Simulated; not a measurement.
A run. Input:

Input:
```yaml
crystal:
  lattice:
    - [1.8028167375, 1.0408567287, 5.6516373252]
    - [-1.8028167375, 1.0408567287, 5.6516373252]
    - [0.0, -2.0817134574, 5.6516373252]
  atoms:
    - { symbol: Y, position: [0.7496394924, 0.7496394924, 0.7496394924] }
    - { symbol: Y, position: [0.2503605076, 0.2503605076, 0.2503605076] }
    - { symbol: F, position: [0.0, 0.0, 0.0] }
kpoints:
  mp_grid: { grid: [13, 13, 13] }
basis: { xc_grid: 2 }
hamiltonian:
  xc: pbesol
  pseudopotentials: { paw: { folder: ./paw }, kind: paw }
scf:
  occupations: { method: gaussian, width: 0.05 }
relax:
  f_tol: 0.002
  max_steps: 60
  cell: { stress_tol: 0.008 }
output: { eigenvalues: true }
```

Output (shortened):

```
basis.fft_grid_basis auto: the FFT boxes are laid along the combinations [[1, 0, -1], [0, 1, -1], [0, 0, 1]] of the cell's own vectors, 3.606, 3.606 and 6.023 …
Pseudopotential: Y, paw, valence charge 11
Pseudopotential: F, paw, valence charge 7
Functional definition: PBEsol
Crystal: 3 atoms, lattice volume = 63.631 Å³
Basis set: ecut = 420 eV, 1219 PW (Γ), FFT grids on a1−a3, a2−a3, a3, exchange–correlation on 50×50×90 points (8 copies of the dense FFT grid, shifted against one another)
Bands: 19, of which v1, the nominal top of the filled ones, is band 15 counted from 1 (14 counted from 0)
Symmetry: 12 space group operations
Space group: R-3m (ITA 166), of the structure as read, at distance tolerance 4.0e-5 Å
k-points: 231 of 2197
SCF iter   1: F=—  HF=-8414.629165 eV  |F-HF|=—  |Δ(HF+E_count)|=         —  Δρ=4.54e-1  dr2=1.81e2  ethr=3.10e-3  ⟨swp⟩=6.0  Hψ=20774  notcnv=0
preconditioner: auto → Kerker (q_TF=auto, 2.393 Å⁻¹)
SCF iter   2: F=—  HF=-8396.671200 eV  |F-HF|=—  |Δ(HF+E_count)|=    1.80e1  Δρ=1.11e-1  dr2=2.10e1  ethr=3.10e-3  ⟨swp⟩=4.1  Hψ=13309  notcnv=0  defer=54
SCF iter   3: F=—  HF=-8393.812379 eV  |F-HF|=—  |Δ(HF+E_count)|=    2.86e0  Δρ=4.40e-2  dr2=5.38e0  ethr=3.10e-3  ⟨swp⟩=3.3  Hψ=9598  notcnv=0  defer=64
SCF iter   4: F=—  HF=-8392.477139 eV  |F-HF|=—  |Δ(HF+E_count)|=    1.34e0  Δρ=1.81e-2  dr2=2.68e-1  ethr=3.10e-3  ⟨swp⟩=4.7  Hψ=12427  notcnv=0  defer=75
SCF iter   5: F=—  HF=-8392.480128 eV  |F-HF|=—  |Δ(HF+E_count)|=   2.99e-3  Δρ=9.69e-3  dr2=1.79e-1  ethr=9.25e-4  ⟨swp⟩=3.0  Hψ=8184  notcnv=0  defer=80
SCF iter   6: F=—  HF=-8392.430804 eV  |F-HF|=—  |Δ(HF+E_count)|=   4.93e-2  Δρ=3.59e-3  dr2=1.92e-2  ethr=6.18e-4  ⟨swp⟩=2.4  Hψ=6386  notcnv=0  defer=79
SCF iter   7: F=—  HF=-8392.425513 eV  |F-HF|=—  |Δ(HF+E_count)|=   5.29e-3  Δρ=1.32e-3  dr2=2.01e-3  ethr=6.62e-5  ⟨swp⟩=1.8  Hψ=6464  notcnv=0  defer=79
SCF iter   8: F=—  HF=-8392.425014 eV  |F-HF|=—  |Δ(HF+E_count)|=   4.99e-4  Δρ=2.01e-4  dr2=4.13e-5  ethr=6.92e-6  ⟨swp⟩=2.1  Hψ=5672  notcnv=0  defer=80
SCF iter  11: F=-8392.425012 eV  HF=-8392.425012 eV  |F-HF|=4.06e-9  |Δ(HF+E_count)|=   7.70e-8  Δρ=2.55e-6  dr2=5.26e-9  ethr=3.45e-10  ⟨swp⟩=8.5  Hψ=22041  notcnv=0
SCF 1 converged in 11 iterations: F = -8392.425012 eV  dr2 = 5.26e-9
relax step   1: F+E_penalty+E_count = -8392.42501163 eV  Δ(F+E_penalty+E_count) = +0.000e0 eV  max|allowed force component| = 8.095e-3 eV/Å  Δτ_max = 0.0000 Å  P = -0.057 GPa  Ω = 63.631 Å³  (11 SCF iters, dr2 threshold 1.00e-7 eV, accepted)
Crystal: 3 atoms, lattice volume = 63.625 Å³
iter 1 solved again at ethr=3.77e-6 eV; its pass at ethr=3.10e-3 eV (dr2=1.09e-3 eV) is discarded
SCF iter   1: F=—  HF=-8392.425120 eV  |F-HF|=—  |Δ(HF+E_count)|=         —  Δρ=6.03e-4  dr2=1.10e-3  ethr=3.77e-6  ⟨swp⟩=2.1  Hψ=25529  notcnv=0
preconditioner: auto → Kerker (q_TF=auto, 2.393 Å⁻¹)
SCF iter   2: F=—  HF=-8392.424985 eV  |F-HF|=—  |Δ(HF+E_count)|=   1.35e-4  Δρ=3.33e-4  dr2=3.65e-4  ethr=3.77e-6  ⟨swp⟩=1.0  Hψ=4391  notcnv=0
SCF iter   3: F=—  HF=-8392.424910 eV  |F-HF|=—  |Δ(HF+E_count)|=   7.56e-5  Δρ=1.90e-4  dr2=2.47e-5  ethr=1.26e-6  ⟨swp⟩=2.0  Hψ=5001  notcnv=0
SCF iter   4: F=—  HF=-8392.424911 eV  |F-HF|=—  |Δ(HF+E_count)|=   1.60e-6  Δρ=4.59e-5  dr2=3.19e-6  ethr=8.51e-8  ⟨swp⟩=2.0  Hψ=6825  notcnv=0
SCF iter   5: F=—  HF=-8392.424912 eV  |F-HF|=—  |Δ(HF+E_count)|=   8.29e-7  Δρ=2.52e-5  dr2=1.35e-6  ethr=1.10e-8  ⟨swp⟩=2.1  Hψ=6509  notcnv=0
SCF iter   6: F=—  HF=-8392.424912 eV  |F-HF|=—  |Δ(HF+E_count)|=   2.63e-7  Δρ=7.12e-6  dr2=1.02e-7  ethr=4.66e-9  ⟨swp⟩=1.7  Hψ=4810  notcnv=0
SCF iter   7: F=-8392.424912 eV  HF=-8392.424912 eV  |F-HF|=8.08e-10  |Δ(HF+E_count)|=   2.19e-8  Δρ=9.61e-7  dr2=1.19e-9  ethr=6.05e-11  ⟨swp⟩=4.0  Hψ=13980  notcnv=0
SCF 2 converged in 7 iterations: F = -8392.424912 eV  dr2 = 1.19e-9
relax step   2: F+E_penalty+E_count = -8392.42491187 eV  Δ(F+E_penalty+E_count) = +9.976e-5 eV  max|allowed force component| = 2.709e-2 eV/Å  Δτ_max = 0.0036 Å  P = -0.025 GPa  Ω = 63.625 Å³  energy of the carried Pulay correction = +4.506e-6 eV  (7 SCF …
Crystal: 3 atoms, lattice volume = 63.597 Å³
iter 1 solved again at ethr=3.20e-6 eV; its pass at ethr=3.10e-3 eV (dr2=9.28e-4 eV) is discarded
SCF iter   1: F=—  HF=-8392.425224 eV  |F-HF|=—  |Δ(HF+E_count)|=         —  Δρ=5.49e-4  dr2=9.33e-4  ethr=3.20e-6  ⟨swp⟩=1.1  Hψ=22431  notcnv=0
preconditioner: auto → Kerker (q_TF=auto, 2.394 Å⁻¹)
SCF iter   2: F=—  HF=-8392.425113 eV  |F-HF|=—  |Δ(HF+E_count)|=   1.10e-4  Δρ=3.04e-4  dr2=3.29e-4  ethr=3.20e-6  ⟨swp⟩=1.0  Hψ=4389  notcnv=0
SCF iter   3: F=—  HF=-8392.425052 eV  |F-HF|=—  |Δ(HF+E_count)|=   6.14e-5  Δρ=1.83e-4  dr2=1.96e-5  ethr=1.13e-6  ⟨swp⟩=2.1  Hψ=5061  notcnv=0
SCF iter   4: F=—  HF=-8392.425056 eV  |F-HF|=—  |Δ(HF+E_count)|=   4.19e-6  Δρ=4.19e-5  dr2=1.60e-6  ethr=6.77e-8  ⟨swp⟩=2.1  Hψ=6913  notcnv=0
SCF iter   5: F=—  HF=-8392.425056 eV  |F-HF|=—  |Δ(HF+E_count)|=   2.10e-7  Δρ=9.24e-6  dr2=6.56e-8  ethr=5.51e-9  ⟨swp⟩=2.0  Hψ=4947  notcnv=0
SCF iter   6: F=—  HF=-8392.425056 eV  |F-HF|=—  |Δ(HF+E_count)|=   1.68e-8  Δρ=2.21e-6  dr2=3.06e-9  ethr=2.26e-10  ⟨swp⟩=2.5  Hψ=6278  notcnv=0
SCF iter   7: F=—  HF=-8392.425056 eV  |F-HF|=—  |Δ(HF+E_count)|=  6.04e-10  Δρ=3.09e-7  dr2=4.36e-11  ethr=1.06e-11  ⟨swp⟩=3.0  Hψ=7723  notcnv=0
SCF iter   8: F=—  HF=-8392.425056 eV  |F-HF|=—  |Δ(HF+E_count)|=  1.09e-11  Δρ=5.10e-8  dr2=1.69e-12  ethr=1.50e-13 (applied; sched 1.00e-12)  ⟨swp⟩=2.4  Hψ=5118  notcnv=0
SCF iter   9: F=-8392.425056 eV  HF=-8392.425056 eV  |F-HF|=3.64e-12  |Δ(HF+E_count)|=  3.64e-12  Δρ=1.15e-8  dr2=7.54e-14  ethr=1.00e-12  ⟨swp⟩=4.0  Hψ=14681  notcnv=0
SCF 3 converged in 9 iterations: F = -8392.425056 eV  dr2 = 7.54e-14
relax step   3: F+E_penalty+E_count = -8392.42505592 eV  Δ(F+E_penalty+E_count) = -4.429e-5 eV  max|allowed force component| = 2.632e-5 eV/Å  Δτ_max = 0.0007 Å  P = -0.018 GPa  Ω = 63.597 Å³  energy of the carried Pulay correction = +2.471e-5 eV  (9 SCF iters, accepted)
Crystal: 3 atoms, lattice volume = 63.580 Å³
iter 1 solved again at ethr=3.26e-8 eV; its pass at ethr=3.10e-3 eV (dr2=9.44e-6 eV) is discarded
SCF iter   1: F=—  HF=-8392.425064 eV  |F-HF|=—  |Δ(HF+E_count)|=         —  Δρ=6.57e-5  dr2=9.63e-6  ethr=3.26e-8  ⟨swp⟩=1.0  Hψ=22336  notcnv=0
preconditioner: auto → Kerker (q_TF=auto, 2.394 Å⁻¹)
SCF iter   2: F=—  HF=-8392.425070 eV  |F-HF|=—  |Δ(HF+E_count)|=   6.48e-6  Δρ=3.09e-5  dr2=2.77e-6  ethr=3.26e-8  ⟨swp⟩=1.6  Hψ=4564  notcnv=0
SCF iter   3: F=—  HF=-8392.425070 eV  |F-HF|=—  |Δ(HF+E_count)|=   5.65e-7  Δρ=1.44e-5  dr2=5.64e-7  ethr=9.56e-9  ⟨swp⟩=1.5  Hψ=4615  notcnv=0
SCF iter   4: F=—  HF=-8392.425070 eV  |F-HF|=—  |Δ(HF+E_count)|=   1.19e-7  Δρ=5.37e-6  dr2=2.62e-8  ethr=1.95e-9  ⟨swp⟩=2.0  Hψ=5132  notcnv=0
SCF iter   5: F=-8392.425070 eV  HF=-8392.425070 eV  |F-HF|=4.55e-10  |Δ(HF+E_count)|=   6.04e-9  Δρ=1.05e-6  dr2=7.17e-10  ethr=3.19e-12  ⟨swp⟩=3.3  Hψ=16875  notcnv=0
SCF 4 converged in 5 iterations: F = -8392.425070 eV  dr2 = 7.17e-10
relax step   4: F+E_penalty+E_count = -8392.42506972 eV  Δ(F+E_penalty+E_count) = -1.381e-5 eV  max|allowed force component| = 1.814e-4 eV/Å  Δτ_max = 0.0001 Å  P = -0.002 GPa  Ω = 63.580 Å³  energy of the carried Pulay correction = +3.749e-5 eV  (5 SCF …
Crystal: 3 atoms, lattice volume = 63.580 Å³
iter 1 solved again at ethr=2.84e-7 eV; its pass at ethr=3.10e-3 eV (dr2=8.22e-5 eV) is discarded
SCF iter   1: F=—  HF=-8392.425025 eV  |F-HF|=—  |Δ(HF+E_count)|=         —  Δρ=3.50e-6  dr2=3.88e-9  ethr=2.84e-7  ⟨swp⟩=3.1  Hψ=30228  notcnv=0
preconditioner: auto → Kerker (q_TF=auto, 2.394 Å⁻¹)
SCF iter   2: F=—  HF=-8392.425033 eV  |F-HF|=—  |Δ(HF+E_count)|=   7.87e-6  Δρ=2.14e-6  dr2=7.53e-10  ethr=1.34e-11  ⟨swp⟩=2.9  Hψ=9727  notcnv=0
SCF iter   3: F=—  HF=-8392.425033 eV  |F-HF|=—  |Δ(HF+E_count)|=  2.22e-10  Δρ=9.26e-7  dr2=1.92e-10  ethr=2.60e-12  ⟨swp⟩=1.0  Hψ=4389  notcnv=0
SCF iter   4: F=—  HF=-8392.425033 eV  |F-HF|=—  |Δ(HF+E_count)|=  3.27e-11  Δρ=9.05e-8  dr2=8.83e-12  ethr=6.61e-13 (applied; sched 1.00e-12)  ⟨swp⟩=1.6  Hψ=4987  notcnv=0
SCF iter   5: F=—  HF=-8392.425033 eV  |F-HF|=—  |Δ(HF+E_count)|=    0.00e0  Δρ=6.49e-8  dr2=1.18e-12  ethr=3.05e-14 (applied; sched 1.00e-12)  ⟨swp⟩=2.0  Hψ=5591  notcnv=0
SCF iter   6: F=-8392.425033 eV  HF=-8392.425033 eV  |F-HF|=0.00e0  |Δ(HF+E_count)|=  3.64e-12  Δρ=1.21e-8  dr2=1.75e-13  ethr=1.00e-12  ⟨swp⟩=5.0  Hψ=15594  notcnv=0
SCF 5 converged in 6 iterations: F = -8392.425033 eV  dr2 = 1.75e-13
relax step   5: F+E_penalty+E_count = -8392.42503300 eV  Δ(F+E_penalty+E_count) = +3.672e-5 eV  max|allowed force component| = 2.169e-4 eV/Å  Δτ_max = 0.0000 Å  P = -0.003 GPa  Ω = 63.580 Å³  stress off target by 3.26e-3 GPa  SCF on the basis re-selected at …
basis re-selected at this cell: Δ(F+E_penalty+E_count) = +3.672e-5 eV, ΔP = -0.001 GPa vs the last step
the relaxation is at rest under the 12 symmetry operations that the run kept from its start: a minimum is not shown …
SCF converged after 6 iterations
Stability not checked: this state was not tested for a lower state beside it, because too few of the mixer's solves of this state at the end of the SCF gave a …
Free energy (F): -8392.425033 eV
Harris-Foulkes:  -8392.425033 eV  (|F-HF|=0.00e0)
Internal energy: -8392.422970 eV  (E = F + TS)
E sigma→0 (E₀):  -8392.424002 eV
Entropy (-TS):   -0.002063 eV (-0.688 meV/atom)
Fermi energy:    11.197705 eV
--- Per-component energies (eV) ---
  E_band       = -225.811447
  E_kinetic    = 831.463155
  E_local      = -1777.278455  (includes V_loc(G=0)·N_el)
  E_nonlocal   = 144.561789
  E_hartree    = 617.863471
  E_xc         = -431.151546
  E_vxc        = -508.921625  (∫ρ·V_xc dr)
  E_paw        = -5725.475525  (= ΣΔE_a)
  E_vpaw       = -151.363994  (= ΣTr[D̂ρ^β])
  E_aug_tail   = 0.000727  (compensation charges beyond the density's cutoff)
  E_ewald      = -2052.746577
  E_core_change = 0.339989  (= ΣΔE_core)
  E_smearing   = -0.002063  (= −TS)
  E_closure    = 0.000000  (closes the sum)
  Σ components = -8392.425033   (vs F -8392.425033, Δ=0.00e0)
  [band-id]    e_kinetic+e_local+e_nonlocal+2·e_hartree+e_vxc+e_vpaw+e_augmentation_tail = -225.811460   (vs E_band -225.811447, Δ=-1.26e-5)
--- Forces (eV/Å), atoms counted from 1 ---
  atom   1  Y      0.00000000     0.00000000    -0.00021693
  atom   2  Y      0.00000000     0.00000000     0.00021693
  atom   3  F      0.00000000     0.00000000     0.00000000
  max |Σ_I F_I| component: 0.0 eV/Å
--- Stress (GPa, compression-positive) ---
       -0.003259       0.000000       0.000000
        0.000000      -0.003259       0.000000
        0.000000       0.000000      -0.002371
  P = ⅓ Tr σ = -0.0030 GPa (-0.030 kbar)
--- Band table (eV; the first three rows and the last of 231) ---
  k-point 0: bands = ["-31.5371", "-31.4410", "-15.4375", "-11.5920", "-11.3628", "-11.3628", "-11.2736", "-11.2736", "-11.2395", "2.7182", "2.9732", "2.9732", "7.4884", "10.4676", "12.4104", "12.4104", "12.8159", "13.5726", "13.5726"]
  k-point 1: bands = ["-31.5330", "-31.4398", "-15.4372", "-11.6146", "-11.3884", "-11.3682", "-11.2808", "-11.2671", "-11.2438", "2.7420", "2.9410", "2.9746", "7.6486", "10.5120", "12.2963", "12.4852", "12.8410", "13.3290", "13.6737"]
  k-point 2: bands = ["-31.5216", "-31.4368", "-15.4370", "-11.6616", "-11.4542", "-11.3830", "-11.3008", "-11.2773", "-11.2469", "2.8015", "2.8677", "2.9778", "8.0787", "10.6406", "12.0066", "12.6989", "12.7998", "12.8667", "13.6178"]
  k-point 230: bands = ["-31.4952", "-31.4782", "-15.4288", "-11.5699", "-11.3619", "-11.3436", "-11.3187", "-11.3060", "-11.2799", "2.6924", "2.9566", "2.9801", "8.9336", "9.7776", "11.8684", "11.9407", "12.9441", "13.1305", "13.6592"]
--- Relaxed structure (4 steps of the walk, 3 accepted, 1 SCFs on fresh bases) ---
  F+E_penalty+E_count = -8392.42503300 eV   max|allowed force component| = 2.169e-4 eV/Å   (the final SCF, on the basis selected at the relaxed cell)
  cell:  # Å, volume = 63.5799 Å³
    - [1.8019342936497524, 1.0403472495007031, 5.652636879865228]
    - [-1.8019342936497524, 1.0403472495007031, 5.652636879865228]
    - [0.0, -2.0806944990014062, 5.652636879865228]
  atoms:
    - { symbol: Y, position: [0.7496071763223937, 0.7496071763223937, 0.7496071763223937] }
    - { symbol: Y, position: [0.25039282367760635, 0.25039282367760635, 0.25039282367760635] }
    - { symbol: F, position: [0.0, 0.0, 0.0] }
```

Cost: around 70 core-seconds (rough) on shared cores.

The start of the workflow was typed in or built on a structure type; neither database checked (COD, Materials Project) lists it. Its standing as an ambient phase is unchecked. Symmetry was held in the PBEsol relaxation; its stability against distortions is not shown here. The run is not spin-polarised. Spin–orbit coupling is left out wherever it is not named.

Potentials: the earlier of the program's two PAW sets. The files were generated under PBE; for other functionals the program regenerates the frozen cores, and for LDA and PBEsol the local potential too.

The program is a plane-wave DFT code.
